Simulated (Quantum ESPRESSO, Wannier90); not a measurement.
# Rb2S (anti-fluorite): Wannier90 run

Cell from Materials Project (mp-8041), symmetrised, no further relaxation. COD (Crystallography Open Database) has the formula in 2 space groups, this one among them (matched by group alone). Method: PBEsol plane waves in Quantum ESPRESSO 7.5 (PseudoDojo norm-conserving files, 42 Ry, spinors with spin-orbit coupling), Bloch states on a 6×6×6 mesh through Γ, Wannier90 4.0.1. Density: 8×8×8 mesh, cold smearing 0.01 Ry.

On the energy scale of pw.x, whose zero is arbitrary, the valence-band maximum lies at 3.13 eV.

Input w.win:

```
num_bands = 4
num_wann = 4
exclude_bands = 5-42
spinors = true
num_iter = 800
conv_tol = 1.0e-6
conv_window = 4
write_hr = true
write_u_matrices = true
auto_projections = true
begin unit_cell_cart
ang
    0.0000000000    3.8886600000    3.8886600000
    3.8886600000    0.0000000000    3.8886600000
    3.8886600000    3.8886600000    0.0000000000
end unit_cell_cart
begin atoms_frac
Rb  -0.2500000000 -0.2500000000 -0.2500000000
Rb   0.2500000000  0.2500000000  0.2500000000
S    0.0000000000  0.0000000000  0.0000000000
end atoms_frac
mp_grid = 6 6 6
begin kpoints
0.0000000000 0.0000000000 0.0000000000
0.0000000000 0.0000000000 0.1666666667
0.0000000000 0.0000000000 0.3333333333
... (213 more lines: the 6x6x6 mesh through Gamma)
end kpoints
```

Input of pw2wannier90.x that gives the overlap and projection files (equivalent; here they were cut from one run over all bands):

```
&inputpp
  outdir = './out'
  prefix = 'pwscf'
  seedname = 'w'
  write_amn = .true.
  write_mmn = .true.
  atom_proj = .true.
  atom_proj_exclude = 3 4 5 6 7 8 9 10 13 14 15 16 17 18 19 20 21 22 23 24 25 26 27 28
/
```

Output w.wout (banner and timings cut):

```
                                    ------
                                    SYSTEM
                                    ------

                              Lattice Vectors (Ang)
                    a_1     0.000000   3.888660   3.888660
                    a_2     3.888660   0.000000   3.888660
                    a_3     3.888660   3.888660   0.000000

                   Unit Cell Volume:     117.60612  (Ang^3)

                        Reciprocal-Space Vectors (Ang^-1)
                    b_1    -0.807886   0.807886   0.807886
                    b_2     0.807886  -0.807886   0.807886
                    b_3     0.807886   0.807886  -0.807886

 *----------------------------------------------------------------------------*
 |   Site       Fractional Coordinate          Cartesian Coordinate (Ang)     |
 +----------------------------------------------------------------------------+
 | rb   1  -0.25000  -0.25000  -0.25000   |   -1.94433  -1.94433  -1.94433    |
 | rb   2   0.25000   0.25000   0.25000   |    1.94433   1.94433   1.94433    |
 | s    1   0.00000   0.00000   0.00000   |    0.00000   0.00000   0.00000    |
 *----------------------------------------------------------------------------*
                                ------------
                                K-POINT GRID
                                ------------

             Grid size =  6 x  6 x  6      Total points =  216

 *---------------------------------- MAIN ------------------------------------*
 |  Number of Wannier Functions               :                 4             |
 |  Number of Objective Wannier Functions     :                 4             |
 |  Number of input Bloch states              :                 4             |
 |  Output verbosity (1=low, 5=high)          :                 1             |
 |  Timing Level (1=low, 5=high)              :                 1             |
 |  Optimisation (0=memory, 3=speed)          :                 3             |
 |  Length Unit                               :               Ang             |
 |  Post-processing setup (write *.nnkp)      :                 F             |
 |  Using Gamma-only branch of algorithms     :                 F             |
 *----------------------------------------------------------------------------*
 *------------------------------- WANNIERISE ---------------------------------*
 |  Total number of iterations                :               800             |
 |  Number of CG steps before reset           :                 5             |
 |  Trial step length for line search         :             2.000             |
 |  Convergence tolerence                     :         0.100E-05             |
 |  Convergence window                        :                 4             |
 |  Iterations between writing output         :                 1             |
 |  Iterations between backing up to disk     :               100             |
 |  Write r^2_nm to file                      :                 F             |
 |  Write xyz WF centres to file              :                 F             |
 |  Write on-site energies <0n|H|0n> to file  :                 F             |
 |  Use guiding centre to control phases      :                 F             |
 |  Use phases for initial projections        :                 F             |
 *----------------------------------------------------------------------------*
 *-------------------------------- PLOTTING ----------------------------------*
 |  Plotting Hamiltonian in WF basis          :                 T             |
 *----------------------------------------------------------------------------*

       ... (k-mesh section left out)

 Starting a new Wannier90 calculation ...

 Reading overlaps from w.mmn

 Reading projections from w.amn

 *------------------------------- WANNIERISE ---------------------------------*
 +--------------------------------------------------------------------+<-- CONV
 | Iter  Delta Spread     RMS Gradient      Spread (Ang^2)            |<-- CONV
 +--------------------------------------------------------------------+<-- CONV

 ------------------------------------------------------------------------------
 Initial State
  WF centre and spread    1  ( -1.944330, -1.944330, -1.944330 )     0.68038117
  WF centre and spread    2  ( -1.944330, -1.944330, -1.944330 )     0.68038117
  WF centre and spread    3  (  1.944330,  1.944330,  1.944330 )     0.68038117
  WF centre and spread    4  (  1.944330,  1.944330,  1.944330 )     0.68038117
  Sum of centres and spreads ( -0.000000, -0.000000,  0.000000 )     2.72152467

      0     0.272E+01     0.0000000000        2.7215246472  <-- CONV
        O_D=      0.0000000 O_OD=      0.0000042 O_TOT=      2.7215246 <-- SPRD
 ------------------------------------------------------------------------------
      1     0.000E+00     0.0000000281        2.7215246472  <-- CONV
        O_D=      0.0000000 O_OD=      0.0000042 O_TOT=      2.7215246 <-- SPRD
      2     0.000E+00     0.0000000280        2.7215246472  <-- CONV
        O_D=      0.0000000 O_OD=      0.0000042 O_TOT=      2.7215246 <-- SPRD
      3     0.000E+00     0.0000000276        2.7215246472  <-- CONV
        O_D=      0.0000000 O_OD=      0.0000042 O_TOT=      2.7215246 <-- SPRD
      4     0.000E+00     0.0000000272        2.7215246472  <-- CONV
        O_D=      0.0000000 O_OD=      0.0000042 O_TOT=      2.7215246 <-- SPRD
             <<<     Delta < 1.000E-06  over  4 iterations     >>>
             <<< Wannierisation convergence criteria satisfied >>>
 Final State
  WF centre and spread    1  ( -1.944330, -1.944330, -1.944330 )     0.68038117
  WF centre and spread    2  ( -1.944330, -1.944330, -1.944330 )     0.68038117
  WF centre and spread    3  (  1.944330,  1.944330,  1.944330 )     0.68038117
  WF centre and spread    4  (  1.944330,  1.944330,  1.944330 )     0.68038117
  Sum of centres and spreads ( -0.000000, -0.000000,  0.000000 )     2.72152467

         Spreads (Ang^2)       Omega I      =     2.721520472
        ================       Omega D      =     0.000000007
                               Omega OD     =     0.000004168
    Final Spread (Ang^2)       Omega Total  =     2.721524647
```
